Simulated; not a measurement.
Te4Mo3 in space group R-3 (No. 148; Te on 6c, Te on 18f, Mo on 18f), PBE (plane waves, PAW), all energies at zero smearing, with the estimated change up to a 700 eV cutoff added, with one set of potentials and settings (totals compare only within such a set). Cell of 14 atoms (8 Te, 6 Mo): -85580.268 eV.

```csv
element,reference phase,E (eV/atom)
Te,"P3_221, 3 atoms in the cell",-6980.0553
Mo,"Im-3m, 1 atoms in the cell",-4956.0557
```

Formation energy per atom, worked out: (-85580.268 − 8×(-6980.0553) − 6×(-4956.0557))/14 = -0.249 eV/atom (-24 kJ per mol of atoms), at 0 K, without zero-point energy or fitted corrections.

The first step of the workflow began from a Materials Project structure, measured or hypothetical; the Crystallography Open Database files this formula in space group No. 148, but the cells were not matched. Whether it is the stable phase at ambient conditions was not checked. The PBE relaxation kept the symmetry of its start; its stability against distortions is not shown here. The run is not spin-polarised. The references are the lowest solids computed at this level, not always the standard phases. Spin–orbit coupling is left out wherever it is not named.

Potentials: the earlier of the program's two PAW sets.
